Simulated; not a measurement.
The relaxed structure here is a generated cell of MoP2: the first start was made by placing the elements on the sites of a structure type, and the end was not matched to a known phase here, so it may be hypothetical.

One stationary structure of MoP$_{2}$. Space group P6₂22 (No. 180), AFLOW prototype AB2_hP9_180_d_j (C40, as in CrSi2). Computed with PBE (plane waves to 420 eV, PAW, scalar-relativistic).

```cif
data_Mo3P6
_chemical_formula_sum 'Mo3 P6'
_space_group_name_H-M_alt 'P6222'
_space_group_IT_number 180
_space_group_name_Hall 'P 62 2 (0 0 4)'
_cell_length_a 4.48423
_cell_length_b 4.48423
_cell_length_c 7.15985
_cell_angle_alpha 90.000
_cell_angle_beta 90.000
_cell_angle_gamma 120.000
loop_
_atom_site_label
_atom_site_type_symbol
_atom_site_symmetry_multiplicity
_atom_site_Wyckoff_symbol
_atom_site_fract_x
_atom_site_fract_y
_atom_site_fract_z
_atom_site_occupancy
Mo1 Mo 3 c 0.50000 0.00000 0.00000 1
P1 P 6 i 0.16637 0.33274 0.00000 1
```

```json
{
 "volume_per_atom": "13.85 Å³",
 "band_gap": "zero (metallic)",
 "Density of states at the Fermi level": "about 0.59 states/eV/atom (0.05 eV Fermi–Dirac broadening, 12×12×7 k-mesh)",
 "shortest_distances": "P–P 2.58 Å; Mo–P 2.59 Å; Mo–Mo 3.27 Å",
 "k-mesh": "12×12×7"
}
```

Band energies at high-symmetry points (eV from the Fermi level; labels of this space group; no spin-orbit coupling), from −5 eV up to 1.5 eV:

```json
[
 {"point": "Γ", "energies": "-3.38 -3.36 -3.36 -3.07 -3.07 -2.54 -1.26 -0.51 0.60 0.60 1.01 1.47 1.47"},
 {"point": "M", "energies": "-4.78 -4.57 -3.50 -3.28 -2.90 -2.78 -2.72 -2.17 -0.86 -0.84 -0.43 -0.20 0.28 0.63 0.88 0.90 1.31"},
 {"point": "K", "energies": "-4.59 -4.59 -3.85 -3.85 -3.26 -3.23 -3.23 -3.07 -2.26 -2.26 -0.90 -0.11 -0.11 0.09 0.56 0.56 1.30"},
 {"point": "A", "energies": "-3.66 -3.66 -3.43 -2.70 -2.70 -2.53 -2.45 -2.45 -0.32 -0.32 0.51 0.95 1.13 1.38 1.38"},
 {"point": "L", "energies": "-4.42 -4.12 -3.64 -3.63 -3.59 -3.29 -2.57 -1.57 -1.34 -0.96 -0.43 0.04 0.24 0.66 0.70 1.05 1.29"},
 {"point": "H", "energies": "-3.84 -3.84 -3.75 -3.73 -2.17 -2.17 -1.86 -1.72 -1.72 -0.89 -0.89 0.24 0.99 0.99 1.33"}
]
```

No spin polarisation in the result.

The run could not lose the symmetry of its start: the end is stationary, and may be a saddle point rather than a minimum.
